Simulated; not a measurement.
**GdO (rocksalt structure)**

The computed numbers are results of PBE, scalar-relativistic (collinear spin) in a plane-wave PAW code at 420 eV, 12×12×12 k-mesh, Gaussian smearing of 0.05 eV; PAW files: the program's generated set soft_2.

```cif
data_structure
_symmetry_space_group_name_H-M 'P 1'
_symmetry_Int_Tables_number 1
_cell_length_a 3.4693
_cell_length_b 3.4693
_cell_length_c 3.4693
_cell_angle_alpha 60.000
_cell_angle_beta 60.000
_cell_angle_gamma 60.000
_cell_volume 29.53
loop_
_atom_site_label
_atom_site_type_symbol
_atom_site_fract_x
_atom_site_fract_y
_atom_site_fract_z
_atom_site_occupancy
Gd1 Gd 0.50000 0.50000 0.50000 1
O1 O 0.00000 0.00000 0.00000 1
```

The start was a prototype's sites filled with these elements. The Crystallography Open Database lists the compound in space group F-43m, so this is a trial structure.

The geometry is fixed. Moments are started on Gd in several ways. q is the propagation vector of an order in a doubled cell, in units of this cell's reciprocal vectors; doubled cells take an equivalent mesh or are counted from a ferromagnetic run in the same cell, unless said otherwise. Energies count from the first row, the state in which the cell was relaxed.

(1) Rank the starts by the energy at which they end, lowest first (meV/atom from the last run of the relaxation).
A. ferromagnetic
B. antiparallel, q = (0, 0, 1/2)
C. antiparallel, q = (0, 1/2, 1/2)
D. no spin polarisation

Answer:

(1) B (-15.8), C (-5.6), A (0.0), D (3503.3).

```json
{"start": "ferromagnetic", "largest typed moment (μB)": "7.33", "ΔE (meV/atom)": "0.0", "gap on the mesh (eV)": "metal", "P (GPa)": "0.0", "final spin moments (μB)": "Gd 6.67"}
{"start": "no spin polarisation", "largest typed moment (μB)": "0.00", "ΔE (meV/atom)": "3503.3", "gap on the mesh (eV)": "metal", "P (GPa)": "-5.7", "final spin moments (μB)": "none"}
{"start": "antiparallel, q = (0, 0, 1/2)", "largest typed moment (μB)": "7.00", "ΔE (meV/atom)": "-15.8", "gap on the mesh (eV)": "metal", "P (GPa)": "-0.2", "final spin moments (μB)": "Gd 6.76, -6.76"}
{"start": "antiparallel, q = (0, 1/2, 1/2)", "largest typed moment (μB)": "7.00", "ΔE (meV/atom)": "-5.6", "gap on the mesh (eV)": "metal", "P (GPa)": "0.0", "final spin moments (μB)": "Gd 6.74, -6.74"}
```

The row without spin polarisation prices the pairing of the open shell's electrons, not a magnetic ordering energy.

Only orders that fit these small cells were tried, so the real crystal's order may be another.

Without a U the 4f levels of Gd lie too near the Fermi level, so their share of the states there, and what hangs on it, is overstated. Spin–orbit coupling is left out. Site moments are of spin, integrated over atomic spheres.

Run times: 6 of the runs behind this (inputs of 2 to 4 atoms) took 1.1 to 57 s of wall time each (median 8.4 s), on 2 threads of Arm Neoverse V2. Launch command: `dft run input.yaml --threads 2 --pin off --max-ram 2662MiB --backend cpu --events-out ev --progress --plain --runs-dir out`. The hosts were shared, so the times are rough. The program was a development build.
